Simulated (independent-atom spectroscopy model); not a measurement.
Simulated: specular X-ray reflectivity by Parratt recursion with Névot-Croce roughness and Henke factors; no beam divergence or background; θ is the grazing angle of incidence, not 2θ. Photon energy 6930.3 eV (λ = 1.7890 Å).

Problem. A film of InSb lies on MgO (density 3.58 g/cm³, roughness 0.54 nm). What thickness, density and surface roughness give this curve?

(θ (°), log₁₀ R): (0.090, -0.03), (0.130, -0.04), (0.170, -0.06), (0.210, -0.08), (0.250, -0.11), (0.290, -0.15), (0.330, -0.23), (0.370, -0.45), (0.410, -0.94), (0.450, -1.13), (0.490, -1.30), (0.530, -1.70), (0.570, -1.83), (0.610, -1.80), (0.650, -1.98), (0.690, -2.31), (0.730, -2.38), (0.770, -2.29), (0.810, -2.39), (0.850, -2.67), (0.890, -2.84), (0.930, -2.73), (0.970, -2.72), (1.010, -2.89), (1.050, -3.16), (1.090, -3.16), (1.130, -3.05), (1.170, -3.10), (1.210, -3.31), (1.250, -3.50), (1.290, -3.42), (1.330, -3.34), (1.370, -3.43), (1.410, -3.65), (1.450, -3.76), (1.490, -3.66), (1.530, -3.62), (1.570, -3.73), (1.610, -3.94), (1.650, -3.98), (1.690, -3.88), (1.730, -3.87), (1.770, -4.00), (1.810, -4.18), (1.850, -4.18), (1.890, -4.09), (1.930, -4.10), (1.970, -4.24), (2.010, -4.38), (2.050, -4.36)

Solution. The curve was made with thickness 26 nm, density 5.6 g/cm³ and roughness 0.23 nm. In a fit the fringe spacing fixes the thickness, the fringe contrast, and the critical angle where the film's is the higher one, the density, and the decay at high angle the roughness. Three successive clear minima on this grid, from 1.65° to 2.01°, give λ/(2Δsin θ) ≈ 28 nm without a refraction correction.
